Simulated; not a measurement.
HfN (rock salt) was relaxed and computed twice (plane waves, PAW), once with PBEsol and once with r²SCAN.

|  | run 1 | run 2 |
|---|---|---|
| cell | a = 4.5255 Å, b = 4.5255 Å, c = 4.5255 Å, α = 90.00°, β = 90.00°, γ = 90.00° | a = b = c = 4.502 Å, α = β = γ = 90.00° |
| ΔH_f (eV/atom) | -1.87 | -1.87 |
| B₀ by P(V) fit (GPa) | 282 | 284 |
| K_Hill (GPa) | 282 | 284 |
| G_Hill (GPa) | 166 | 167 |
| Θ_D (K) | 507 | 507 |

### Question
Which run used which functional?

### Answer
Run 1 is r²SCAN, run 2 is PBEsol.

All cells were relaxed under the symmetry of their starts (and spin orders); stability against distortions was not tested throughout. Rows with no word on spin ran without spin polarisation. Scalar-relativistic: spin–orbit coupling is off unless named, which matters more the heavier the elements.

Potentials: the later of the program's two PAW sets.

The program is a plane-wave DFT code.

Formation energies count from the lowest solids of the elements computed at the same level, not from gases.
